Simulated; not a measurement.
**SnMo2C, first-principles data**

SnMo2C:
```xyz
8
Lattice="3.1581 0.0000 0.0000 -1.5790 2.7350 0.0000 0.0000 0.0000 13.3725" Properties=species:S:1:pos:R:3 pbc="T T T"
Sn     0.0000     1.8233    10.0294
Sn     1.5790     0.9117     3.3431
Mo     0.0000     1.8233     1.0840
Mo     1.5790     0.9117     7.7702
Mo     1.5790     0.9117    12.2885
Mo     0.0000     1.8233     5.6023
C      0.0000     0.0000     0.0000
C      0.0000     0.0000     6.6863
```

Space group P6_3/mmc (No. 194); conventional cell a = 3.1581 Å, b = 3.1581 Å, c = 13.3725 Å, α = 90.00°, β = 90.00°, γ = 120.00°.

Method: PBEsol in a plane-wave PAW code. The cell and atoms are relaxed at this level. Other levels are named where they apply.

**Cell and energy**

```
Property                                                          Value
-----------------------------------------------------  ----------------
Volume per atom                                                14.44 Å³
Density                                                      9.28 g/cm³
Formation energy from the elements (no fitted shifts)  -6.0 kJ/mol-atom
```

**Electronic structure**

```
Item                                                                         Value
------------------------------------  --------------------------------------------
Electronic character                                             metallic (no gap)
Density of states at the Fermi level  0.65 states/eV per atom (mean over ±0.08 eV)
Gap with spin–orbit coupling                                       none (metallic)
```

**Mechanics**

```
Property                                                                                       Value
--------------------------------------------  ------------------------------------------------------
Bulk modulus (Birch–Murnaghan fit)                                                           200 GPa
Pressure derivative B′                                                                           5.0
Elastic constants (relaxed ions, GPa)         C11 = 286, C12 = 158, C13 = 147, C33 = 329, C44 = 54.0
Mechanical stability                                          stable (all eigenvalues of C positive)
Hill bulk and shear moduli                                                          200 and 63.5 GPa
Young's modulus                                                                              172 GPa
Poisson's ratio                                                                                 0.36
Debye temperature from the elastic constants                                                   360 K
```

The start of the workflow was typed in or built on a structure type; neither database checked (COD, Materials Project) lists it. Whether it is the stable phase at ambient conditions was not checked. The PBEsol relaxation kept the symmetry of its start; whether a distortion lowers the energy is not shown. No spin polarisation was allowed. As this level gives no gap, shear constants depend on the k-mesh and smearing (Fermi–Dirac, 0.1 eV here). The references are the lowest solids computed at this level, not always the standard phases. Spin–orbit coupling is left out wherever it is not named.

Potentials: the earlier of the program's two PAW sets. The files were generated under PBE; for other functionals the program regenerates the frozen cores, and for LDA and PBEsol the local potential too.
